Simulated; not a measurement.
TaS2:
```
TaS2
1.0
    1.67049     0.96446     6.98518
   -1.67049     0.96446     6.98518
    0.00000    -1.92892     6.98518
Ta S
1 2
Direct
  0.16677   0.16677   0.16677
  0.57469   0.57469   0.57469
  0.42553   0.42553   0.42553
```

This is the PBE-relaxed structure.

Question: All from the unnamed program at the PBE level (PAW), unless another level is named. Give the electronic character.

Answer: metallic (no gap).

Question: Give the formation energy from the elements (no fitted shifts).

Answer: -1.07 eV/atom.

Question: Give the density of states at the Fermi level.

Answer: 0.81 states/eV per atom (mean over ±0.08 eV).

Space group R3m. The workflow started from a Materials Project entry (that database holds measured and hypothetical structures alike); the Crystallography Open Database copy checked does not list it. It is not the phase usual at ambient conditions (space group No. 164). Symmetry was held in the PBE relaxation; its stability against distortions is not shown here. The run is not spin-polarised. A crystal of weakly bound layers computed without a dispersion correction: the cell and the soft elastic constants depend strongly on that. With an odd number of electrons in the cell and no spin polarisation, the count alone makes it a metal. The references are the lowest solids computed at this level, not always the standard phases. Spin–orbit coupling is left out wherever it is not named.

Potentials: the earlier of the program's two PAW sets.
